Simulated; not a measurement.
Mg2Ge:
```xyz
3
Lattice="0.0000 3.1903 3.1903 3.1903 0.0000 3.1903 3.1903 3.1903 0.0000" Properties=species:S:1:pos:R:3 pbc="T T T"
Ge     0.0000     0.0000     0.0000
Mg     1.5951     1.5951     1.5951
Mg     4.7854     4.7854     4.7854
```

This is the HSE06-relaxed structure.

Task: All from the unnamed program at the HSE06 level (PAW), unless another level is named. Estimate the band gap.

Result: 0.52 eV (indirect).

Task: And the valence-band maximum?

Result: at Γ.

Task: Give the conduction-band minimum.

Result: at X (3 equivalent valleys).

Space group Fm-3m (anti-fluorite). The cell was relaxed with HSE06 under the symmetry of its start. The hybrid was solved on a coarse mesh, the path and, where they were found, the r²SCAN edge points; its band edges are the extreme levels among these. Spin–orbit coupling is left out wherever it is not named.

Potentials: the later of the program's two PAW sets.
